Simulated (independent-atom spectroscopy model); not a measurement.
KNaMoO₂F₄: ion backscattering

Material: KNaMoO₂F₄, density 2.827 g/cm³ (from a DFT-relaxed cell). Calculated for a thin film: kinematic factor at the mean atomic weight, Rutherford cross section in the laboratory frame with L'Ecuyer screening, area = atoms × cross section. Energy loss, isotope splitting and nuclear resonances are left out, resolution is ideal, and atoms about as light as the ion give no peak.

Conditions: 2.3 MeV ⁴He ions, scattering angle 150°.

| energy (keV) | assignment | relative intensity | kinematic factor | cross section (b/sr) |
| --- | --- | --- | --- | --- |
| 885 | O | 6.5 | 0.3848 | 0.0643 |
| 1035 | F | 17.1 | 0.4498 | 0.0842 |
| 1193 | Na | 6.6 | 0.5185 | 0.129 |
| 1567 | K | 20.2 | 0.6815 | 0.398 |
| 1968 | Mo | 100.0 | 0.8557 | 1.97 |
